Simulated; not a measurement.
With plane-wave PAW r²SCAN, ZnCu2SnSe4 in the tetragonal phase (I-42m; Zn on 2a, Cu on 4d, Sn on 2b, Se on 8i) relaxes to a = 5.690 Å, c = 11.416 Å. Zn has 4 nearest neighbours from 2.47 Å (tetrahedral); Cu has 4 nearest neighbours from 2.41 Å (tetrahedral); Sn has 4 nearest neighbours from 2.59 Å (tetrahedral); Se has 4 nearest neighbours from 2.41 Å (tetrahedral). Its formation energy from the elements is -471 meV/atom, with no fitted shifts.

Electronic character: no gap, with almost no states at the Fermi level (zero-gap or semimetallic).

An equation-of-state fit gives a bulk modulus of 64.3 GPa. Bader charges are Zn +0.81, Cu +0.42, Sn +1.22, Se -0.72 e.

The workflow started from a Materials Project entry (that database holds measured and hypothetical structures alike); the Crystallography Open Database files this formula in space group No. 121, but the cells were not matched. It is not the phase usual at ambient conditions (space group No. 82). Symmetry was held in the r²SCAN relaxation; its stability against distortions is not shown here. The run is not spin-polarised. The references are the lowest solids computed at this level, not always the standard phases. Scalar-relativistic: spin–orbit coupling is off unless named, which matters more the heavier the elements.

Potentials: the later of the program's two PAW sets.
